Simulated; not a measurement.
A starting guess for ScPtN$_{2}$:

```
CELL_PARAMETERS angstrom
      1.58741     0.91649     6.67590
     -1.58741     0.91649     6.67590
      0.00000    -1.83298     6.67590
ATOMIC_POSITIONS crystal
  Sc 0.50000 0.50000 0.50000
  Pt 0.00000 0.00000 0.00000
  N  0.88776 0.88776 0.88776
  N  0.11224 0.11224 0.11224
```

Task: What pressure and largest force component does DFT-r²SCAN with PAW potentials find here?

Result: -13.8 GPa and 3.53 eV/Å.

Task: Cell and atoms are relaxed under the start's symmetry. What changes?

Result: The volume shrinks by 6.9 % and the energy changes by -460 meV/atom; space group R-3m. Structure at the end of this first relaxation, on a coarse k-mesh:
```
CELL_PARAMETERS angstrom
      1.61941     0.93496     5.97299
     -1.61941     0.93496     5.97299
      0.00000    -1.86993     5.97299
ATOMIC_POSITIONS crystal
  Sc 0.50000 0.50000 0.50000
  Pt 0.00000 0.00000 0.00000
  N  0.89547 0.89547 0.89547
  N  0.10453 0.10453 0.10453
```

The start of the workflow was typed in or built on a structure type; neither database checked (COD, Materials Project) lists it. Its standing as an ambient phase is unchecked. The cell was relaxed with r²SCAN under the symmetry of its start; whether a distortion lowers the energy is not shown. No spin polarisation was allowed. Scalar-relativistic: spin–orbit coupling is off unless named, which matters more the heavier the elements.

Potentials: the later of the program's two PAW sets.
